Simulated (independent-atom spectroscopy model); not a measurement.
# X-ray reflectivity of Ag / GaN / Si

Calculated: specular X-ray reflectivity by Parratt recursion with Névot-Croce roughness and Henke factors; no beam divergence or background; θ is the grazing angle of incidence, not 2θ. Photon energy 8047.8 eV; layers from the top.

| layer | density (g/cm³) | thickness (nm) | roughness of its top (nm) |
| --- | --- | --- | --- |
| Ag | 10.04 | 38 | 0.89 |
| GaN | 5.53 | 5.93 | 0.26 |
| Si | 2.33 | substrate | 0.94 |

(θ (°), log₁₀ R): (0.070, -0.01), (0.090, -0.02), (0.110, -0.02), (0.130, -0.03), (0.150, -0.03), (0.170, -0.04), (0.190, -0.04), (0.210, -0.05), (0.230, -0.05), (0.250, -0.06), (0.270, -0.07), (0.290, -0.08), (0.310, -0.09), (0.330, -0.10), (0.350, -0.12), (0.370, -0.14), (0.390, -0.17), (0.410, -0.24), (0.430, -0.39), (0.450, -0.61), (0.470, -0.80), (0.490, -1.06), (0.510, -1.10), (0.530, -1.21), (0.550, -1.50), (0.570, -1.59), (0.590, -1.48), (0.610, -1.61), (0.630, -2.01), (0.650, -2.06), (0.670, -1.80), (0.690, -1.85), (0.710, -2.26), (0.730, -2.68), (0.750, -2.22), (0.770, -2.07), (0.790, -2.28), (0.810, -2.94), (0.830, -2.94), (0.850, -2.45)

The reflectivity stays below one half from 0.43° on. Away from its ends the grid shows 4 minima deeper than 0.02 in log₁₀ R, and log₁₀ R is -2.5 at 0.85°.
